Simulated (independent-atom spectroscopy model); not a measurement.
# PbSeO₄: microprobe k-ratios

Material: PbSeO₄, density 6.416 g/cm³ (from a DFT-relaxed cell). Simulated microprobe data: single-scattering Monte Carlo (8000 tracks, Dirac elastic cross sections, Joy-Luo stopping), k-ratios against notional pure-element standards, absorption on the way out, no fluorescence or Coster-Kronig feeding. H to Be give no line. Absorption of lines under 1 keV comes from tables that are poor there, so their k-ratios are uncertain by tens of per cent; lines near an edge of the matrix are ill-defined too.

Beam 15 keV at normal incidence, take-off angle 40°.

| line | mass share (%) | k-ratio | k / mass fraction | escaping fraction | mean depth (nm) |
| --- | --- | --- | --- | --- | --- |
| Pb Mα | 59.2 | 0.489 | 0.83 | 0.76 | 270 |
| Se Lα | 22.5 | 0.173 | 0.77 | 0.57 | 290 |
| O Kα | 18.3 | 0.0730 | 0.40 | 0.20 | 310 |

Run: 0.60 s of CPU time on 1 thread of Intel(R) Xeon(R) Processor @ 2.60GHz (shared host), peak memory 0.87 GiB. The time includes the standards where they had not yet been cached.
